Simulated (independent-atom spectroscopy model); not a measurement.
Model calculation of the angle-resolved photoelectron peak ratio of a uniform film on a substrate, with effective attenuation lengths from TPP-2M inelastic mean free paths (nominal band gaps) corrected for elastic scattering by the single-scattering albedo, Dirac-Hartree-Slater cross sections, magic-angle geometry in the dipole approximation. Angles are from the surface normal. Film GaAs (4.69 g/cm³) on Al₂O₃ (3.95 g/cm³), photon energy 1253.6 eV, peaks As 3p3/2 (film) and O 1s (substrate).

Attenuation lengths: 2.10 nm for the film peak in the film, 1.46 nm for the substrate peak in the film and 1.62 nm in the substrate.

Question: The model is R = R∞·[1 − exp(−d/(L_f cos θ))]/exp(−d/(L_s cos θ)), with L_f and L_s the lengths of the film and substrate peaks in the film, and R∞ = 0.3071 the ratio of the two bulk signals. How thick is the film?

```tsv
emission angle (°)	film/substrate ratio
0	0.180
10	0.184
20	0.196
30	0.220
40	0.264
45	0.299
50	0.348
55	0.420
```

Answer: d = 0.84 nm. At normal emission 1 − exp(−d/L_f) = 0.329 and exp(−d/L_s) = 0.563, which gives R ≈ 0.180.
